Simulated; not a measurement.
Si:
```yaml
crystal:
  lattice:
    - [5.71544, 0.00000, 0.00000]
    - [0.00000, 7.14554, 0.00000]
    - [0.00000, 0.00000, 28.00000]
  atoms:
    - { symbol: Si, position: [0.50000, 0.35401, 0.51813] }
    - { symbol: Si, position: [0.50000, 0.64599, 0.48187] }
    - { symbol: Si, position: [0.79994, 0.15988, 0.49721] }
    - { symbol: Si, position: [0.79994, 0.84012, 0.50279] }
    - { symbol: Si, position: [0.20006, 0.15988, 0.49721] }
    - { symbol: Si, position: [0.20006, 0.84012, 0.50279] }
```
Free-standing layer in the xy plane with vacuum along z and no interaction between images.

Relaxed with PBE. Special points in fractions of this cell's reciprocal vectors: Γ (0.000, 0.000, 0.000); X (0.500, 0.000, 0.000); S (0.500, 0.500, 0.000); Y (0.000, 0.500, 0.000).

### Question
List the band energies nearest the Fermi level at these points for PBE (plane waves, PAW).

### Answer
In eV from the Fermi level; about four levels below and three above (degenerate sets whole), none deeper than 8.9 eV; points with the same levels are listed once.

```tsv
k	below	above
Γ	-2.81 -2.51 -1.27 -0.97	0.31 1.65 2.02
X	-2.03 -1.92 -1.08 -0.43	0.19 0.50 1.23
S	-1.91 -1.67 -1.65 -0.08	1.18 1.77 1.95
Y	-3.35 -2.51 -2.42 -1.85	0.41 0.73 0.98
```

Space group P2/m. The layer was typed in or built on a layer type; whether it exists free-standing was not checked. Symmetry was held in the PBE relaxation; whether a distortion lowers the energy is not shown.

Potentials: the later of the program's two PAW sets.
